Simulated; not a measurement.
**A decomposition energy, worked out: Cu2Te**

The calculation used DFT PBE, scalar-relativistic, plane waves, PAW. Settings: cutoff 420 eV, Γ-centred meshes spaced at most about 0.3 Å⁻¹, and about 0.25 Å⁻¹ or finer for metals (2π included), Gaussian smearing. No spin polarisation.

Formation energies are uncorrected and refer to the elements' standard structures at the same level.

All energies are static (0 K, no zero-point motion). Weakly bound directions are ill-defined at this level, which has no dispersion term (Cu2Te P-4m2, CuTe Pmmn). Spin–orbit coupling, which can matter for Te, is left out. The reference form of Te is held partly by dispersion forces, which this level lacks.

A trial structure of Cu2Te (reached from: ordered vacancies on the anion sites of zinc blende; relaxed: space group P-4m2 (No. 115), a = 4.661 Å, c = 4.679 Å) has a formation energy of 0.448 eV/atom. At its composition the lowest mixture among the elements and 6 reference phases computed alike (others may be missing) consists of these:

```csv
phase,source,ΔE_f (eV/atom)
Cu (solid),element,0.000
CuTe (Pmmn),Materials Project,-0.064
```

Q: Write the balanced decomposition and find its energy per atom, per formula unit and per mole of formula units.

A: Balancing Cu and Te gives Cu2Te → Cu + CuTe. The left side holds 3 atoms, and the products take 1/3 (Cu) and 2/3 (CuTe) of them. The mixture therefore lies at 1/3 × (0.000) + 2/3 × (-0.064) = -0.043 eV/atom. The reaction energy is -0.043 − (0.448) = -0.491 eV/atom. Times 3 atoms that is -1.473 eV per Cu2Te, and times 96.485 it is -142 kJ per mole of Cu2Te. Decomposition is downhill, so the trial structure is unstable against this mixture.
